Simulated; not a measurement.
KAsH2O4:
```cif
data_H16As8K8O32
_chemical_formula_sum 'K8 H16 As8 O32'
_space_group_name_H-M_alt 'Fdd2'
_space_group_IT_number 43
_space_group_name_Hall 'F 2 -2d'
_cell_length_a 10.76006
_cell_length_b 10.89483
_cell_length_c 7.12474
_cell_angle_alpha 90.000
_cell_angle_beta 90.000
_cell_angle_gamma 90.000
loop_
_atom_site_label
_atom_site_type_symbol
_atom_site_symmetry_multiplicity
_atom_site_Wyckoff_symbol
_atom_site_fract_x
_atom_site_fract_y
_atom_site_fract_z
_atom_site_occupancy
K1 K 8 a 0.00000 0.00000 0.50221 1
H1 H 16 b 0.18846 0.02928 0.12333 1
As1 As 8 a 0.25000 0.25000 0.23238 1
O1 O 16 b 0.12873 0.21210 0.38204 1
O2 O 16 b 0.28832 0.12611 0.10933 1
```
(The calculation used a cell of 16 atoms; values per cell refer to that cell.)

Relaxed at zero pressure with the unnamed program at the r²SCAN level (PAW).

Problem. The volume is lowered by 6 % and shape and atoms relax at that volume. What pressure results, and how do the axes share the change?

Solution. 2.1 GPa; a -1.8 %, b -1.8 %, c -2.5 %; the energy rises by 5 meV/atom.

Problem. The gap sampled on the k-mesh is 4.86 eV before. And after?

Solution. 4.99 eV.

Problem. Give the new structure.

Solution. 
Space group Fdd2 (No. 43); a = 10.564 Å, b = 10.694 Å, c = 6.950 Å, α = 90.00°, β = 90.00°, γ = 90.00°

```json
[
 {"atom": "K", "site": "8a", "symmetry": "..2", "x": "0.0000", "y": "0.0000", "z": "0.4997"},
 {"atom": "H", "site": "16b", "symmetry": "1", "x": "0.1925", "y": "0.0273", "z": "0.1243"},
 {"atom": "As", "site": "8a", "symmetry": "..2", "x": "0.2500", "y": "0.2500", "z": "0.2328"},
 {"atom": "O", "site": "16b", "symmetry": "1", "x": "0.1270", "y": "0.2092", "z": "0.3843"},
 {"atom": "O", "site": "16b", "symmetry": "1", "x": "0.2913", "y": "0.1245", "z": "0.1071"}
]
```

The phase is kept; no other phase was compared at this pressure.

The workflow started from a Materials Project entry (that database holds measured and hypothetical structures alike); the Crystallography Open Database copy checked does not list it. Its standing as an ambient phase is unchecked. The r²SCAN relaxation kept the symmetry of its start; its stability against distortions is not shown here. Spin–orbit coupling is left out wherever it is not named.

Potentials: the later of the program's two PAW sets.
